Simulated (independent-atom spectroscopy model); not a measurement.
# Zr₅CuPb₃: ion backscattering

Material: Zr₅CuPb₃, density 9.63 g/cm³ (from a DFT-relaxed cell). Simulated ion backscattering from a thin film (Rutherford cross sections with L'Ecuyer screening, mean atomic weights, no energy loss or resonances); ideal resolution, and atoms about as light as the ion give no peak.

Conditions: 2 MeV ⁴He ions, scattering angle 170°.

```
energy (keV)  assignment  relative intensity  kinematic factor  cross section (b/sr)
        1557          Cu                 4.2            0.7785                  1.09
        1680          Zr                40.0            0.8401                  2.08
        1852          Pb               100.0            0.9262                  8.68
```
